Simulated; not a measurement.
According to r²SCAN (plane waves, PAW), Pd3Au in the Cu3Au type structure (Pm-3m) relaxes to a = 3.961 Å. Pd has 12 nearest neighbours from 2.80 Å (cuboctahedral); Au has 12 nearest neighbours from 2.80 Å (cuboctahedral). Its formation energy from the elements is -0.067 eV/atom, with no fitted shifts.

Electronic character: metallic (no gap).

The first step of the workflow began from a Materials Project structure, measured or hypothetical; the Crystallography Open Database copy checked does not list it. With Pd and Au taken as one species the cell has the higher symmetry Fm-3m, so it may be an ordered model of a mixed-site phase. Whether it is the stable phase at ambient conditions was not checked. The r²SCAN relaxation kept the symmetry of its start; whether a distortion lowers the energy is not shown. No spin polarisation was allowed. The references are the lowest solids computed at this level, not always the standard phases. Spin–orbit coupling is left out wherever it is not named.

Potentials: the later of the program's two PAW sets.
